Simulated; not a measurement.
Given:

PtS:
```
CELL_PARAMETERS angstrom
      3.49567     0.00000     0.00000
      0.00000     3.49567     0.00000
      0.00000     0.00000     6.11136
ATOMIC_POSITIONS crystal
  Pt 0.50000 0.00000 0.50000
  Pt 0.00000 0.50000 0.00000
  S  0.00000 0.00000 0.75000
  S  0.00000 0.00000 0.25000
```

This is the r²SCAN-relaxed structure.

Q: All from plane-wave PAW r²SCAN, unless another level is named. Give the band gap.

A: 0.78 eV (direct).

Q: And the formation energy from the elements (no fitted shifts)?

A: -0.55 eV/atom.

Q: Give the valence-band maximum.

A: at M.

Space group P4_2/mmc. The first step of the workflow began from a Materials Project structure, measured or hypothetical; the Crystallography Open Database files this formula in space group No. 131, but the cells were not matched. Whether it is the stable phase at ambient conditions was not checked. Symmetry was held in the r²SCAN relaxation; its stability against distortions is not shown here. No spin polarisation was allowed. The references are the lowest solids computed at this level, not always the standard phases. Spin–orbit coupling is left out wherever it is not named.

Potentials: the earlier of the program's two PAW sets.
